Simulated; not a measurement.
Na₄NbAlSi₃O₁₂: 23Na NMR of the central transition

Cell: a Materials Project structure (computed, not necessarily an observed phase).

```cif
data_Na4NbAlSi3O12
_symmetry_space_group_name_H-M 'R3c:H'
_symmetry_Int_Tables_number 161
_cell_length_a 9.0188
_cell_length_b 9.0188
_cell_length_c 21.9558
_cell_angle_alpha 90.000
_cell_angle_beta 90.000
_cell_angle_gamma 120.000
loop_
_atom_site_label
_atom_site_type_symbol
_atom_site_symmetry_multiplicity
_atom_site_Wyckoff_symbol
_atom_site_fract_x
_atom_site_fract_y
_atom_site_fract_z
Na1 Na 18 b 0.3019 0.3431 0.5803
Na7 Na 6 a 0.0000 0.0000 0.4944
Al Al 6 a 0.0000 0.0000 0.3533
Nb Nb 6 a 0.0000 0.0000 0.6457
Si Si 18 b 0.9596 0.3408 0.5863
O19 O 18 b 0.1987 0.0339 0.3112
O25 O 18 b 0.8001 0.9678 0.6918
O31 O 18 b 0.0247 0.8406 0.4116
O37 O 18 b 0.9745 0.1637 0.5877
```

One atom of each set is listed; the run and its k-mesh use a cell of 42 atoms with edges of 8.98, 8.98, 8.98 Å.

Computed with an electronic-structure code: DFT, PBE, plane waves and PAW, scalar-relativistic, 420 eV cutoff, Γ-centred 3×3×3 k-points, Fermi–Dirac smearing 0.02 eV.

23Na has I = 3/2 and Q = 104.0 mb (Pyykkö 2018); at 7.05 T its Larmor frequency is ν₀ = 79.4 MHz. Only the quadrupole interaction is simulated: positions count from each site's isotropic chemical shift, and J coupling is left out, as are shift anisotropy and dipolar coupling, which fast spinning averages.

Question: What does the 23Na spectrum (fast magic-angle spinning) show for each site?

Answer: 

```
site                                                  first shell  C_Q (MHz)     η  P_Q (MHz)  δ_QIS (ppm)  breadth (kHz)
 Na1  8 O at 2.37–2.95 Å; also 3 Si at 2.93–3.15 Å, 1 O at 3.33 Å      -3.05  0.43       3.14        -39.1           7.20
 Na7                                           6 O at 2.40–2.60 Å      -3.11  0.00       3.11        -38.3           6.52
```

δ_QIS = −(ν_Q²/30ν₀²)[I(I+1) − 3/4](1 + η²/3) × 10⁶ ppm with ν_Q = 3|C_Q|/[2I(2I−1)]; it falls as 1/B₀² in ppm, and the breadth as 1/B₀ in kHz.

An axis of threefold or higher order runs through Na7, so V_zz lies along it and η is zero.

The largest force is 0.5 eV/Å, so the atoms aren't at the calculated equilibrium and relaxing them would move these values.

A run of the calculation behind this (42 atoms in its input) needed 99 s of wall time on one thread of Intel Xeon Platinum 8488C (Sapphire Rapids). The command was `dft run input.yaml --threads 1 --pin off --max-ram 2560MiB --backend cpu --events-out ev --progress --plain --runs-dir out`. The host was shared, and the program was a development build.
